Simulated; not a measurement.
Relaxed-ion elastic tensor of BeF2 in space group P3_121 (No. 152; Be on 3a, F on 6c) in GPa (Voigt order), PBEsol in a plane-wave PAW code; density 2.30 g/cm³, 11.32 Å³ per atom.

```csv
,1,2,3,4,5,6
1,44.3,4.0,3.5,-9.6,0.0,0.0
2,4.0,44.3,3.5,9.6,0.0,0.0
3,3.5,3.5,51.2,0.0,0.0,0.0
4,-9.6,9.6,0.0,30.6,0.0,0.0
5,0.0,0.0,0.0,0.0,30.6,-9.6
6,0.0,0.0,0.0,0.0,-9.6,20.1
```

### Question
Is the crystal mechanically stable?

### Answer
Yes: the smallest eigenvalue of C is 14.4 GPa.

### Question
Work out the Voigt, Reuss and Hill averages.

### Answer
K_V = 18.0, K_R = 17.9, K_H = 17.9; G_V = 24.8, G_R = 21.0, G_H = 22.9 GPa.

### Question
Give Young's modulus, Poisson's ratio, Pugh's ratio and the universal anisotropy index.

### Answer
E = 9KG/(3K + G) = 48.2 GPa; ν = 0.05; K/G = 0.78 (brittle by the Pugh limit of 1.75); A_U = 5G_V/G_R + K_V/K_R − 6 = 0.91.

### Question
Estimate the sound speeds and the Debye temperature.

### Answer
v_l = √((K + 4G/3)/ρ) = 4590 m/s, v_t = √(G/ρ) = 3160 m/s, mean 3440 m/s; Θ = (h/k)(3n/4πV)^(1/3) v_m = 456 K.

### Question
How much does each axis shrink under pressure?

### Answer
Linear compressibilities β_i = Σ_j S_ij (j = 1 to 3): x 19, y 19, z 17 per TPa.

The workflow started from a Materials Project entry (that database holds measured and hypothetical structures alike); the Crystallography Open Database files this formula in space group No. 152, but the cells were not matched. Its standing as an ambient phase is unchecked. The PBEsol relaxation kept the symmetry of its start; phonons on a q-mesh show no instability.

Potentials: the later of the program's two PAW sets.
